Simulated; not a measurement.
ZnGeP₂ (chalcopyrite)

```yaml
crystal:
  lattice:
    - [-2.71210, 2.71210, 5.35473]
    - [2.71210, -2.71210, 5.35473]
    - [2.71210, 2.71210, -5.35473]
  atoms:
    - { symbol: Zn, position: [0.75000, 0.25000, 0.50000] }
    - { symbol: Zn, position: [0.00000, 0.00000, 0.00000] }
    - { symbol: Ge, position: [0.25000, 0.75000, 0.50000] }
    - { symbol: Ge, position: [0.50000, 0.50000, 0.00000] }
    - { symbol: P, position: [0.12667, 0.12500, 0.50167] }
    - { symbol: P, position: [0.62333, 0.62500, 0.49833] }
    - { symbol: P, position: [0.37500, 0.87333, 0.99833] }
    - { symbol: P, position: [0.87500, 0.37667, 0.00167] }
```

The volume is varied about the relaxed value V₀ at fixed cell shape. The atoms relax within the cell's symmetry.

Calculation: PBEsol (plane waves to 420 eV, PAW, scalar-relativistic). k mesh 9×9×9 (Γ-centred), Fermi-Dirac smearing 0.05 eV. Energies are smeared free energies. Compression counts positive. With the shape held, the modulus is that of even scaling; a crystal free to change shape is softer. Relaxed ZnGeP2 has the space group of a phase filed in the COD or a table of measured cells, and wasn't matched to it further. ZnGeP2 was relaxed with its symmetry unable to fall. The zero of ΔE is the relaxed starting cell.

```
V (Å³/atom)  ΔE (meV/atom)
-----------  -------------
18.512            withheld
18.709                14.1
18.906                 8.8
19.102                 4.9
19.299                 2.1
19.496                 0.5
19.693                 0.0
19.890                 0.5
20.087                 2.0
20.284                 4.4
20.481                 7.6
20.678                11.7
20.875                16.5
```

Problem. Fit a third-order Birch-Murnaghan form (E₀, V₀, B₀, B₀′ free) to the given rows and predict ΔE at V = 18.512.

Solution. Least squares on the 12 given rows: ΔE = E₀ + (9V₀B₀/16)·y²·[2 + (B₀′ − 4)y], y = (V₀/V)^(2/3) − 1, with V₀ = 19.691 Å³/atom, B₀ = 83.38 GPa (160.2 GPa = 1 eV/Å³; the term in eV is multiplied by 1000), B₀′ = 4.94, E₀ = 0.00 meV/atom; root-mean-square residual 0.02 meV/atom. At 18.512 the fit gives 20.8 meV/atom; the calculation gives 20.7 meV/atom, so the extrapolation is off by 0.1 (+0.5 %). For the pressure the fit gives 6.00 GPa against the computed 5.93 GPa.

(Under strain, the slope of the energy per volume gives the stress and its curvature an elastic modulus.)
